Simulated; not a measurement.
Data:

MoSe₂:
```cif
data_Mo2Se4
_chemical_formula_sum 'Mo2 Se4'
_space_group_name_H-M_alt 'P63/mmc'
_space_group_IT_number 194
_space_group_name_Hall '-P 6c 2c'
_cell_length_a 3.30732
_cell_length_b 3.30732
_cell_length_c 13.16509
_cell_angle_alpha 90.000
_cell_angle_beta 90.000
_cell_angle_gamma 120.000
loop_
_atom_site_label
_atom_site_type_symbol
_atom_site_symmetry_multiplicity
_atom_site_Wyckoff_symbol
_atom_site_fract_x
_atom_site_fract_y
_atom_site_fract_z
_atom_site_occupancy
Mo1 Mo 2 c 0.33333 0.66667 0.25000 1
Se1 Se 4 f 0.66667 0.33333 0.12430 1
```

This is the r²SCAN+D4-relaxed structure.

**Question.** All from plane-wave PAW r²SCAN+D4, unless another level is named. Give the band gap.

**Answer.** 1.03 eV (indirect).

**Question.** And the hole effective mass with spin–orbit coupling?

**Answer.** 0.85, 0.85, 1.1 mₑ (principal values).

**Question.** What about the weight of the conduction-edge state by species (Voronoi cells)?

**Answer.** Mo 57 %, Se 43 %.

Space group P6_3/mmc. Symmetry was held in the r²SCAN+D4 relaxation; of distortions, only those at the zone centre were tested. No spin polarisation was allowed. Scalar-relativistic: spin–orbit coupling is off unless named, which matters more the heavier the elements.

Potentials: the earlier of the program's two PAW sets.
